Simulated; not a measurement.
CuCl (zinc blende), relaxed with LDA (plane waves, PAW): a = b = c = 5.2075 Å, α = β = γ = 90.00°.

* **gap (eV)**: 0.64
* **ΔH_f (eV/atom)**: -0.40
* **B₀ by P(V) fit (GPa)**: 74.4
* **electron conductivity mass (mₑ)**: 0.20

Task: The same phase is relaxed and computed with PBE in the same code. What are the cell and these values now?

Result: a = 5.423 Å, b = 5.423 Å, c = 5.423 Å, α = 90.00°, β = 90.00°, γ = 90.00°.

- gap (eV) = 0.52
- ΔH_f (eV/atom) = -0.38
- B₀ by P(V) fit (GPa) = 48.9
- electron conductivity mass (mₑ) = 0.22

All cells were relaxed under the symmetry of their starts (and spin orders); stability against distortions was not tested throughout. Rows with no word on spin ran without spin polarisation.

Potentials: the earlier of the program's two PAW sets. The files were generated under PBE; for other functionals the program regenerates the frozen cores, and for LDA and PBEsol the local potential too.

The program is a plane-wave DFT code.

Formation energies count from the lowest solids of the elements computed at the same level, not from gases.
